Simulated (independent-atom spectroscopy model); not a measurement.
## X-ray reflectivity of SrTiO₃ / Al₂O₃

Simulated: specular X-ray reflectivity by Parratt recursion with Névot-Croce roughness and Henke factors; no beam divergence or background; θ is the grazing angle of incidence, not 2θ. Photon energy 17479.3 eV; layers from the top.

| layer | density (g/cm³) | thickness (nm) | roughness of its top (nm) |
| --- | --- | --- | --- |
| SrTiO₃ | 4.93 | 12.1 | 0.3 |
| Al₂O₃ | 3.95 | substrate | 0.94 |

| θ (°) | log₁₀ R |
| --- | --- |
| 0.09 | -0.03 |
| 0.13 | -0.10 |
| 0.17 | -0.97 |
| 0.21 | -1.76 |
| 0.25 | -2.10 |
| 0.29 | -2.28 |
| 0.33 | -2.62 |
| 0.37 | -2.94 |
| 0.41 | -3.06 |
| 0.45 | -3.19 |
| 0.49 | -3.42 |
| 0.53 | -3.62 |
| 0.57 | -3.72 |
| 0.61 | -3.83 |
| 0.65 | -3.99 |
| 0.69 | -4.14 |
| 0.73 | -4.24 |
| 0.77 | -4.34 |
| 0.81 | -4.47 |
| 0.85 | -4.59 |
| 0.89 | -4.69 |
| 0.93 | -4.79 |
| 0.97 | -4.89 |
| 1.01 | -5.00 |
| 1.05 | -5.09 |
| 1.09 | -5.19 |
| 1.13 | -5.29 |
| 1.17 | -5.38 |
| 1.21 | -5.48 |
| 1.25 | -5.57 |
| 1.29 | -5.66 |
| 1.33 | -5.76 |
| 1.37 | -5.85 |
| 1.41 | -5.94 |
| 1.45 | -6.03 |
| 1.49 | -6.12 |
| 1.53 | -6.21 |
| 1.57 | -6.31 |
| 1.61 | -6.40 |
| 1.65 | -6.49 |
| 1.69 | -6.58 |
| 1.73 | -6.67 |
| 1.77 | -6.76 |
| 1.81 | -6.86 |
| 1.85 | -6.95 |
| 1.89 | -7.04 |
| 1.93 | -7.14 |
| 1.97 | -7.23 |
| 2.01 | -7.32 |
| 2.05 | -7.42 |

The reflectivity stays below one half from 0.17° on. Away from its ends the grid shows no minima deeper than 0.02 in log₁₀ R, and log₁₀ R is -7.4 at 2.05°.
